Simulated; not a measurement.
## Sr2CuO3, one cell by several methods

```
CELL_PARAMETERS angstrom
-1.75833 1.96398 6.30796
1.75833 -1.96398 6.30796
1.75833 1.96398 -6.30796
ATOMIC_POSITIONS crystal
Sr 0.14693 0.64693 0.50000
Sr 0.85307 0.35307 0.50000
Cu 0.50000 0.00000 0.50000
O 0.00000 0.00000 0.00000
O 0.34582 0.84582 0.50000
O 0.65418 0.15418 0.50000
```

Atom numbers follow the list: Sr1, Sr2, Cu3, O4, O5, O6.

Structure from Materials Project entry mp-5456 (possibly hypothetical), not relaxed further.

All numbers are computed: DFT, PBEsol, PAW with the program's default frozen-core files, scalar-relativistic; DFT, PBEsol, all-electron PAW with datasets made for the crystal, scalar-relativistic; DFT, PBEsol, all-electron LAPW, scalar-relativistic.

For PAW: a Γ-centred 12×12×12 k mesh, Fermi–Dirac smearing of 0.05 eV, cutoff 420 eV, no spin polarisation; the PAW files were made with PBE, and the program remakes their frozen cores for this functional. The crystal-made all-electron datasets (AE datasets) take a cutoff of 480 eV at this cell. LAPW targets a basis error of 1 meV/atom. The runs share mesh, smearing and spin set-up. Plane-wave (PAW) pressures include the program's estimate of the Pulay term.

Stress and pressure are positive in compression.

No spin–orbit coupling: at heavy atoms the gradients can be off by tens of per cent for that reason.

In a metal, gradients converge slowly with the k mesh: the values move by tens of per cent from one mesh to another, at times in sign, so only the comparison on one mesh counts.

Levels count from the Fermi level.

```json
{"quantity": "pressure (GPa)", "PAW": "-2.51", "AE datasets": "-2.51", "LAPW": "-2.51"}
{"quantity": "stress xx (GPa)", "PAW": "-2.12", "AE datasets": "-2.11", "LAPW": "-2.11"}
{"quantity": "stress yy (GPa)", "PAW": "-2.27", "AE datasets": "-2.26", "LAPW": "-2.26"}
{"quantity": "stress zz (GPa)", "PAW": "-3.15", "AE datasets": "-3.15", "LAPW": "-3.15"}
{"quantity": "force on Sr1, z (eV/Å)", "PAW": "-0.064", "AE datasets": "-0.063", "LAPW": "-0.063"}
{"quantity": "force on O5, z (eV/Å)", "PAW": "0.024", "AE datasets": "0.027", "LAPW": "0.027"}
{"quantity": "highest filled level at Y0 (eV)", "PAW": "-1.418", "AE datasets": "-1.425", "LAPW": "-1.425"}
{"quantity": "lowest empty level at Y0 (eV)", "PAW": "0.657", "AE datasets": "0.657", "LAPW": "0.657"}
{"quantity": "highest filled level at F2 (eV)", "PAW": "-1.176", "AE datasets": "-1.176", "LAPW": "-1.176"}
{"quantity": "lowest empty level at F2 (eV)", "PAW": "3.262", "AE datasets": "3.256", "LAPW": "3.256"}
{"quantity": "highest filled level at Σ0 (eV)", "PAW": "-1.176", "AE datasets": "-1.176", "LAPW": "-1.176"}
{"quantity": "lowest empty level at Σ0 (eV)", "PAW": "3.262", "AE datasets": "3.256", "LAPW": "3.256"}
{"quantity": "field gradient Vzz at Sr1 (10²¹ V/m²)", "PAW": "-1.51", "AE datasets": "-1.49", "LAPW": "–"}
{"quantity": "field gradient Vzz at Cu3 (10²¹ V/m²)", "PAW": "2.20", "AE datasets": "2.13", "LAPW": "–"}
{"quantity": "field gradient Vzz at O4 (10²¹ V/m²)", "PAW": "12.62", "AE datasets": "12.46", "LAPW": "–"}
{"quantity": "field gradient Vzz at O5 (10²¹ V/m²)", "PAW": "7.08", "AE datasets": "6.99", "LAPW": "–"}
```

PAW's pressure differs from the LAPW value by about 0.01 GPa or less.

Time and hardware: 3 timed runs behind this (inputs of 6 atoms) needed 63 s to 9.5 min of wall time each, on 2 threads (processor not recorded). Launch command: `dft run input.yaml --threads 2 --pin off --max-ram 6144MiB --backend cpu --events-out ev --progress --plain --runs-dir out`. The program was a development build.
